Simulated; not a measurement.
A starting guess for Mg-doped LiNbO3, as an ordered cell Li4MgNb6O18 in which one Mg and one vacancy take the place of two Li:

```xyz
29
Lattice="5.1906 0.0000 0.0000 -2.5953 4.4952 0.0000 0.0000 0.0000 14.0147" Properties=species:S:1:pos:R:3 pbc="T T T"
Li     2.5953     1.4984     7.7307
Li     0.0000     2.9968     5.3950
Li     0.0000     2.9968    12.4023
Li     0.0000     0.0000    10.0665
Mg     0.0000     0.0000     3.0592
Nb     0.0000     2.9968     2.3291
Nb     2.5953     1.4984     4.6649
Nb     0.0000     0.0000     7.0007
Nb     0.0000     2.9968     9.3365
Nb     2.5953     1.4984    11.6723
Nb     0.0000     0.0000    14.0080
O     -1.6526     3.2102     1.4491
O      1.0111     4.3213     1.4491
O     -0.9426     1.7118     3.7849
O      0.6415     1.4588     1.4491
O     -0.6415     4.4556     3.7849
O      1.5841     2.8229     3.7849
O      3.5379     0.2134     6.1206
O      1.0111     1.3245     6.1206
O      1.6526     3.2102     8.4564
O      3.2368     2.9572     6.1206
O     -0.6415     1.4588     8.4564
O     -1.0111     4.3213     8.4564
O      0.9426     1.7118    10.7922
O     -1.5841     2.8229    10.7922
O      1.6526     0.2134    13.1280
O      0.6415     4.4556    10.7922
O      1.9538     2.9572    13.1280
O      4.1794     1.3245    13.1280
```

### Question
What pressure and largest force component does r²SCAN (plane waves, PAW) find here?

### Answer
-4.0 GPa and 4.47 eV/Å.

### Question
Cell and atoms are relaxed under the start's symmetry. What changes?

### Answer
The volume shrinks by 1.9 % and the energy changes by -35 meV/atom; space group P3. Structure at the end of this first relaxation, on a coarse k-mesh:
```xyz
29
Lattice="5.1657 0.0000 0.0000 -2.5828 4.4736 0.0000 0.0000 0.0000 13.8880" Properties=species:S:1:pos:R:3 pbc="T T T"
Li     2.5828     1.4912     7.7296
Li     0.0000     2.9824     5.3899
Li     0.0000     2.9824    12.2528
Li     0.0000     0.0000    10.0247
Mg     0.0000     0.0000     2.9499
Nb     0.0000     2.9824     2.2803
Nb     2.5828     1.4912     4.6953
Nb     0.0000     0.0000     6.9944
Nb     0.0000     2.9824     9.2880
Nb     2.5828     1.4912    11.6128
Nb     0.0000     0.0000    13.8036
O     -1.6178     3.3284     1.4763
O      1.1086     4.2105     1.4763
O     -0.9128     1.6455     3.7884
O      0.5092     1.4083     1.4763
O     -0.7014     4.4414     3.7884
O      1.6142     2.8604     3.7884
O      3.5184     0.2136     6.0687
O      1.0087     1.3198     6.0687
O      1.6480     3.1945     8.3670
O      3.2215     2.9402     6.0687
O     -0.6403     1.4492     8.3670
O     -1.0077     4.3035     8.3670
O      0.9476     1.7085    10.6628
O     -1.5770     2.7987    10.6628
O      1.6363     0.1549    12.9231
O      0.6294     4.4400    10.6628
O      1.8988     2.9791    12.9231
O      4.2134     1.3396    12.9231
```

The start is a hypothetical ordered model of the doped crystal, built from the LiNbO3 structure; neither database checked (COD, Materials Project) lists it. Whether other placements of the Mg and the vacancy are lower in energy is not shown. Symmetry was held in the r²SCAN relaxation; whether a distortion lowers the energy is not shown. The run is not spin-polarised.

Potentials: the later of the program's two PAW sets.
